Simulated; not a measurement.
A: Al$_{2}$Cu (Al2Cu type, space group I4/mcm), a = 6.059 Å, b = 6.059 Å, c = 4.874 Å, α = 90.00°, β = 90.00°, γ = 90.00°
B: ZnGeP2 (chalcopyrite), a = 5.5000 Å, b = 5.5000 Å, c = 10.8451 Å, α = 90.00°, β = 90.00°, γ = 90.00°
C: HfSiO₄ (zircon type, space group I4_1/amd), a = 6.6464 Å, b = 6.6464 Å, c = 6.0146 Å, α = 90.00°, β = 90.00°, γ = 90.00°
D: Tl (hcp, Mg type), a = 3.607 Å, b = 3.607 Å, c = 5.577 Å, α = 90.00°, β = 90.00°, γ = 120.00°
E: TiO2 (anatase), a = 3.798 Å, b = 3.798 Å, c = 9.704 Å, α = 90.00°, β = 90.00°, γ = 90.00°

Scan: energy against volume (even scaling of the relaxed cell, symmetry kept). One method and one kind of scan serve all of them; meshes and ranges differ. Al2Cu is run without spin polarisation. All were relaxed with their symmetry unable to fall. HfSiO4 is run without spin polarisation. Relaxed HfSiO4 has the space group of a phase filed in the COD or a table of measured cells, and wasn't matched to it further. Relaxed ZnGeP2 has the space group of a phase filed in the COD or a table of measured cells, and wasn't matched to it further. Spin-orbit coupling is left out. The PAW data are the program's earlier set. The relaxed volume of Tl is well above the measured one; the method has no dispersion term. TiO2 is run without spin polarisation.

Q: Order them by bulk modulus at fixed cell shape (fitted) (highest first) at the level PBE (plane waves to 420 eV, PAW, scalar-relativistic).

A: C (216 GPa), E (188 GPa), A (99 GPa), B (74.2 GPa), D (26.2 GPa)

(Under strain, the slope of the energy per volume gives the stress and its curvature an elastic modulus.)
